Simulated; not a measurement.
Two states of NiS

```
Ni S
1.0
     3.51077    0.00000    0.00000
    -1.75538    3.04041    0.00000
     0.00000    0.00000    5.73596
Ni S
2 2
Direct
  0.00000 0.00000 0.00000
  0.00000 0.00000 0.50000
  0.33333 0.66667 0.25000
  0.66667 0.33333 0.75000
```

Level: PBEsol; 420 eV; 8×8×4 Γ-centred mesh; tetrahedron occupations; fixed geometry.

State A: Ni1 up, Ni2 down (collinear spin). State B: no moments (no spin polarisation).

**Question.** Compare the two self-consistent states.

**Answer.** State A is lower by 5.7 meV an atom at zero smearing. So small a gap isn't resolved on this mesh where a state is a metal.

| state | free energy (meV/atom) | largest moment in a small sphere (μB) | net moment (μB/cell) | gap on mesh (eV) | pressure (GPa) | largest force (eV/Å) |
| --- | --- | --- | --- | --- | --- | --- |
| A | 0.0 | 0.72 | 0.00 | metal | -16.9 | 0.00 |
| B | 5.7 | 0.00 | 0.00 | metal | -18.8 | 0.00 |

Origin: a known structure type with other elements, at an estimated volume, so it need not be a known compound. Caveats: empty levels are not fully converged; semilocal functionals often miss the gap of such magnets; atoms or cell far from equilibrium; forces and stress under tetrahedra may miss the slope of the energy.

Cost: of two timed runs behind this (inputs of 4 atoms), the shorter needed 54 s of wall time and the longer 89 s, on one thread (processor not recorded). The program was a development build.
